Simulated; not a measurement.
**Calculated electric field gradients for BiPO4**

The cell is a COD entry, ions relaxed with PBE at fixed cell.

```cif
data_BiPO4
_symmetry_space_group_name_H-M 'P2_1/m'
_symmetry_Int_Tables_number 11
_cell_length_a 4.7100
_cell_length_b 7.0600
_cell_length_c 4.8800
_cell_angle_alpha 90.000
_cell_angle_beta 96.300
_cell_angle_gamma 90.000
loop_
_atom_site_label
_atom_site_type_symbol
_atom_site_symmetry_multiplicity
_atom_site_Wyckoff_symbol
_atom_site_fract_x
_atom_site_fract_y
_atom_site_fract_z
Bi Bi 2 e 0.1570 0.7500 0.1366
P P 2 e 0.3208 0.2500 0.3704
O5 O 4 f 0.1813 0.4211 0.2064
O9 O 2 e 0.2596 0.2500 0.6778
O11 O 2 e 0.6491 0.2500 0.3782
```

One atom of each set is listed.

The numbers come from a DFT calculation (r2SCAN, plane waves and PAW, scalar-relativistic, 500 eV cutoff, Γ-centred 5×3×4 k-points, Fermi–Dirac smearing 0.02 eV).

Conventions: |V_zz| ≥ |V_yy| ≥ |V_xx|, η = (V_xx − V_yy)/V_zz, C_Q = eQV_zz/h.

²⁰⁹Bi: I = 9/2, Q = -516.0 mb; O-17: I = 5/2, Q = -25.58 mb. Nuclear quadrupole moments: year-2017 set (Pyykkö).

Q: Give the quadrupolar parameters of the distinct sites.

A: 

| site | atoms | first shell | V_zz (10²¹ V/m²) | η | C_Q (MHz) |
| --- | --- | --- | --- | --- | --- |
| Bi | 2 | 8 O at 2.25–2.80 Å | -11.71 | 0.41 | 146 |
| P | 2 | 4 O at 1.54–1.56 Å | -1.43 | 0.37 | – |
| O5 | 4 | 1 P at 1.55 Å; also 2 Bi at 2.35–2.49 Å | 9.16 | 0.48 | -5.66 |
| O9 | 2 | 1 P at 1.56 Å, 1 Bi at 2.25 Å, angle 130°; also 1 Bi at 2.80 Å | 9.23 | 0.68 | -5.71 |
| O11 | 2 | 1 P at 1.54 Å; also 2 Bi at 2.44–2.77 Å | 7.81 | 0.79 | -4.83 |

At O5 V_zz points along its bond to P (within 1°). 

P has no stable isotope with a ground-state quadrupole moment in the table, so no C_Q is given.

The largest force is 0.6 eV/Å, so the atoms aren't at the calculated equilibrium and relaxing them would move these values. Spin–orbit coupling is left out, which by the program's warning shifts gradients at and beside Bi by some per cent, and by up to a factor of two.

Time and hardware: a run of the calculation behind this (12 atoms in its input) took 75 s of wall time on one thread of Arm Neoverse V1. The command was `dft run input.yaml --threads 1 --pin off --max-ram 2560MiB --backend cpu --events-out ev --progress --plain --runs-dir out`. The host was shared with other jobs. The program was a development build.
